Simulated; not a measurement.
MgO:
```xyz
2
Lattice="0.0000 2.1011 2.1011 2.1011 0.0000 2.1011 2.1011 2.1011 0.0000" Properties=species:S:1:pos:R:3 pbc="T T T"
Mg     0.0000     0.0000     0.0000
O      2.1011     2.1011     2.1011
```

Relaxed with HSE06. Special points in fractions of this cell's reciprocal vectors: Γ (0.000, 0.000, 0.000); X (0.500, 0.000, 0.500); U (0.625, 0.250, 0.625); K (0.375, 0.375, 0.750); L (0.500, 0.500, 0.500); W (0.500, 0.250, 0.750).

Problem. List the band energies nearest the valence-band maximum at these points for DFT-HSE06 with PAW potentials.

Solution. In eV from the valence-band maximum; the three highest valence levels and at most the lowest level above the gap; … stands for higher levels left out; points with the same levels are listed once.

```
k              below    above
-  -----------------  -------
Γ     0.00 0.00 0.00   6.56 …
X  -4.38 -1.47 -1.47  10.89 …
U  -3.74 -2.90 -1.25  11.99 …
L  -4.94 -0.72 -0.72   9.75 …
W  -3.16 -3.16 -1.90        …
```

Space group Fm-3m (rock salt). Symmetry was held in the HSE06 relaxation. The hybrid was solved on an 8×8×8 mesh and along the path; its band edges are the extreme levels among these.

Potentials: the earlier of the program's two PAW sets. The files were generated under PBE; for other functionals the program regenerates the frozen cores, and for LDA and PBEsol the local potential too.
